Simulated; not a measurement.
Consider the following.

CaO:
```yaml
crystal:
  lattice:
    - [3.98137, 0.00000, 0.00000]
    - [-1.99068, 3.44796, 0.00000]
    - [0.00000, 0.00000, 4.77083]
  atoms:
    - { symbol: Ca, position: [0.33333, 0.66667, 0.75000] }
    - { symbol: O, position: [0.66667, 0.33333, 0.75000] }
    - { symbol: Ca, position: [0.66667, 0.33333, 0.25000] }
    - { symbol: O, position: [0.33333, 0.66667, 0.25000] }
```

This is the r²SCAN-relaxed structure.

### Question
All from the unnamed program at the r²SCAN level (PAW), unless another level is named. Predict the Bader charges.

### Answer
Ca +1.52, O -1.52 e.

Space group P6_3/mmc. The start of the workflow was typed in or built on a structure type; the Crystallography Open Database copy checked does not list it. It is not the phase usual at ambient conditions (space group No. 225). The cell was relaxed with r²SCAN under the symmetry of its start; whether a distortion lowers the energy is not shown.

Potentials: the earlier of the program's two PAW sets. The files were generated under PBE; for other functionals the program regenerates the frozen cores, and for LDA and PBEsol the local potential too.
